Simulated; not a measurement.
SiO2:
```
CELL_PARAMETERS angstrom
      4.18037     0.00000     0.00000
      0.00000     4.18037     0.00000
      0.00000     0.00000     2.66148
ATOMIC_POSITIONS crystal
  Si 0.50000 0.50000 0.50000
  Si 0.00000 0.00000 0.00000
  O  0.69372 0.69372 0.00000
  O  0.30628 0.30628 0.00000
  O  0.80628 0.19372 0.50000
  O  0.19372 0.80628 0.50000
```

Relaxed with HSE06. Special points in fractions of this cell's reciprocal vectors: Γ (0.000, 0.000, 0.000); X (0.000, 0.500, 0.000); M (0.500, 0.500, 0.000); Z (0.000, 0.000, 0.500); R (0.000, 0.500, 0.500); A (0.500, 0.500, 0.500).

Question: List the band energies nearest the valence-band maximum at these points for the unnamed program at the HSE06 level (PAW).

Answer: In eV from the valence-band maximum; about four levels below and three above (degenerate sets whole), none deeper than 8.9 eV; points with the same levels are listed once.

```
k                    below                    above
-  -----------------------  -----------------------
Γ   -2.42 -0.83 -0.83 0.00    7.77 8.79 10.68 10.68
X  -2.60 -2.60 -1.09 -1.09    9.98 9.98 11.28 11.28
M  -2.70 -2.70 -2.44 -2.44    9.66 9.66 12.34 12.34
Z  -3.24 -3.24 -2.85 -2.85  11.45 11.45 15.00 15.00
R  -2.28 -2.28 -1.86 -1.86  11.05 11.05 12.09 12.09
A  -1.82 -1.82 -1.67 -1.67    9.39 9.39 13.19 13.19
```

Space group P4_2/mnm (rutile). This is a known high-pressure phase of the composition, computed here at zero pressure and temperature. Symmetry was held in the HSE06 relaxation; its stability against distortions is not shown here. The hybrid was solved on a coarse mesh, the path and, where they were found, the r²SCAN edge points; its band edges are the extreme levels among these.

Potentials: the earlier of the program's two PAW sets. The files were generated under PBE; for other functionals the program regenerates the frozen cores, and for LDA and PBEsol the local potential too.
